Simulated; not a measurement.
Here is the system:

BN:
```
CELL_PARAMETERS angstrom
      0.00000     1.74132     1.74132
      1.74132     0.00000     1.74132
      1.74132     1.74132     0.00000
ATOMIC_POSITIONS crystal
  N  0.00000 0.00000 0.00000
  B  0.50000 0.50000 0.50000
```

This is the PBEsol-relaxed structure.

Question: All from plane-wave PAW PBEsol, unless another level is named. Estimate the electronic dielectric constant ε∞ (DFPT).

Answer: 8.56.

Question: Predict the Born charges (a third of the trace).

Answer: N -3.84, B +3.84 e.

Space group Fm-3m (rock salt). A made-up cell: these elements were put on the sites of a structure type; neither database checked (COD, Materials Project) lists it. It is not the phase usual at ambient conditions (space group No. 186, 194, 216). The PBEsol relaxation kept the symmetry of its start. At this level the phase is dynamically unstable (imaginary phonons).

Potentials: the later of the program's two PAW sets.
